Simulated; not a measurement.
Na2S:
```
CELL_PARAMETERS angstrom
      0.00000     3.28401     3.28401
      3.28401     0.00000     3.28401
      3.28401     3.28401     0.00000
ATOMIC_POSITIONS crystal
  Na 0.25000 0.25000 0.25000
  Na 0.75000 0.75000 0.75000
  S  0.00000 0.00000 0.00000
```

Relaxed with PBE. Special points in fractions of this cell's reciprocal vectors: Γ (0.000, 0.000, 0.000); X (0.500, 0.000, 0.500); U (0.625, 0.250, 0.625); K (0.375, 0.375, 0.750); L (0.500, 0.500, 0.500); W (0.500, 0.250, 0.750).

**Question.** List the band energies nearest the valence-band maximum at these points for the unnamed program at the PBE level (PAW).

**Answer.** In eV from the valence-band maximum; about four levels below and three above (degenerate sets whole), none deeper than 8.9 eV; points with the same levels are listed once.

| k | below | above |
|---|---|---|
| Γ | 0.00 0.00 0.00 | 2.45 7.68 7.68 7.68 |
| X | -1.45 -0.45 -0.45 | 3.84 5.96 8.36 |
| U | -1.21 -0.92 -0.35 | 4.53 6.36 7.78 |
| L | -1.62 -0.13 -0.13 | 4.74 6.40 7.11 7.11 |
| W | -1.00 -1.00 -0.57 | 4.80 7.15 7.15 |

Space group Fm-3m (anti-fluorite). The PBE relaxation kept the symmetry of its start.

Potentials: the later of the program's two PAW sets.
